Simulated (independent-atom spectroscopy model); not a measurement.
## X-ray reflectivity of ZnO / WO₃ / Si

Simulated: specular X-ray reflectivity by Parratt recursion with Névot-Croce roughness and Henke factors; no beam divergence or background; θ is the grazing angle of incidence, not 2θ. Photon energy 10000 eV; layers from the top.

| layer | density (g/cm³) | thickness (nm) | roughness of its top (nm) |
| --- | --- | --- | --- |
| ZnO | 5.12 | 14.5 | 0.12 |
| WO₃ | 6.89 | 34.6 | 0.76 |
| Si | 2.33 | substrate | 0.85 |

| θ (°) | log₁₀ R |
| --- | --- |
| 0.07 | -0.03 |
| 0.09 | -0.04 |
| 0.11 | -0.05 |
| 0.13 | -0.06 |
| 0.15 | -0.07 |
| 0.17 | -0.09 |
| 0.19 | -0.11 |
| 0.21 | -0.14 |
| 0.23 | -0.20 |
| 0.25 | -0.34 |
| 0.27 | -1.24 |
| 0.29 | -1.14 |
| 0.31 | -0.99 |
| 0.33 | -1.28 |
| 0.35 | -1.41 |
| 0.37 | -1.39 |
| 0.39 | -2.23 |
| 0.41 | -1.79 |
| 0.43 | -2.04 |
| 0.45 | -2.57 |
| 0.47 | -1.96 |
| 0.49 | -2.20 |
| 0.51 | -2.55 |
| 0.53 | -2.12 |
| 0.55 | -2.27 |
| 0.57 | -2.85 |
| 0.59 | -2.51 |
| 0.61 | -2.53 |
| 0.63 | -3.20 |
| 0.65 | -2.92 |
| 0.67 | -2.71 |
| 0.69 | -3.12 |
| 0.71 | -3.10 |
| 0.73 | -2.77 |
| 0.75 | -2.95 |
| 0.77 | -3.31 |
| 0.79 | -3.04 |
| 0.81 | -3.03 |
| 0.83 | -3.47 |
| 0.85 | -3.47 |
| 0.87 | -3.25 |
| 0.89 | -3.49 |
| 0.91 | -3.71 |
| 0.93 | -3.38 |
| 0.95 | -3.39 |
| 0.97 | -3.67 |
| 0.99 | -3.57 |
| 1.01 | -3.44 |
| 1.03 | -3.64 |
| 1.05 | -3.85 |

The reflectivity stays below one half from 0.25° on. Away from its ends the grid shows 12 minima deeper than 0.02 in log₁₀ R, and log₁₀ R is -3.9 at 1.05°. Above the critical angle this step would barely resolve the fastest fringes.
